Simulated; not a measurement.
# CuSn: course of a relaxation

The calculation used an electronic-structure code, DFT PBEsol, scalar-relativistic, plane waves, PAW. Settings: 420 eV cutoff, 12×12×10 k-mesh, Gaussian smearing of 0.10 eV, no spin polarisation.

What was changed: relaxed at 40 GPa.

Other phases may be more stable at this pressure.

Command:

```bash
dft run input.yaml --threads 1 --pin off --max-ram 2560MiB --backend cpu --events-out ev --progress --plain --runs-dir out
```

Input:

```yaml
crystal:
  lattice:
    - [3.8110044671, 0.0, 0.0]
    - [-1.9055022335, 3.3004266824, 0.0]
    - [0.0, 0.0, 4.6238552722]
  atoms:
    - { symbol: Cu, position: [0.0, 0.0, 0.0] }
    - { symbol: Cu, position: [0.0, 0.0, 0.5] }
    - { symbol: Sn, position: [0.3333333333, 0.6666666667, 0.25] }
    - { symbol: Sn, position: [0.6666666667, 0.3333333333, 0.75] }
basis:
  ecutwfc: 420
kpoints:
  mp_grid: { grid: [12, 12, 10] }
hamiltonian:
  xc: pbesol
scf:
  occupations: { method: gaussian, width: 0.1 }
output:
  forces: true
  stress: true
  eigenvalues: true
relax:
  adjacent_minimum: "off"
  f_tol: 0.008
  max_steps: 50
  cell: { stress_tol: 0.08, p_target: 40.0 }
```

F is the free energy. Steps run on the plane waves of an earlier cell, but the last one, and at times one on the way, on a freshly chosen basis, so a repeated geometry can differ a little in energy. The relaxation lowers the enthalpy F + PV at the target pressure, so F itself can rise.

Steps:

```json
{"step": "1", "F − F(1) (eV)": "0.0000", "largest force component (eV/Å)": "0.000", "V (Å³/atom)": "14.540", "P (GPa)": "37.60"}
{"step": "2", "F − F(1) (eV)": "0.1761", "largest force component (eV/Å)": "0.000", "V (Å³/atom)": "14.359", "P (GPa)": "40.90"}
{"step": "3", "F − F(1) (eV)": "0.1265", "largest force component (eV/Å)": "0.000", "V (Å³/atom)": "14.408", "P (GPa)": "39.98"}
{"step": "4", "F − F(1) (eV)": "0.1270", "largest force component (eV/Å)": "0.000", "V (Å³/atom)": "14.408", "P (GPa)": "39.98"}
```

Relaxed structure:

```xyz
4
Lattice="3.7976 0.0000 0.0000 -1.8988 3.2888 0.0000 0.0000 0.0000 4.6145" Properties=species:S:1:pos:R:3 pbc="T T T"
Cu    0.0000    0.0000    0.0000
Cu    0.0000    0.0000    2.3072
Sn    0.0000    2.1926    1.1536
Sn    1.8988    1.0963    3.4608
```

It takes space group P6_3/mmc (No. 194, hexagonal). The conventional cell has a = 3.798 Å, b = 3.798 Å, c = 4.614 Å, α = 90.00°, β = 90.00°, γ = 120.00°. Around Cu (site symmetry -3m) lie 2 Cu at 2.31 Å and 6 Sn at 2.48 Å. Around Sn (site symmetry -6m2) lie 6 Cu at 2.48 Å.

The run converged. It took 120 s on 1 thread of Intel(R) Xeon(R) Processor @ 2.50GHz (Skylake/Cascade Lake) (shared host), peak memory 0.52 GiB.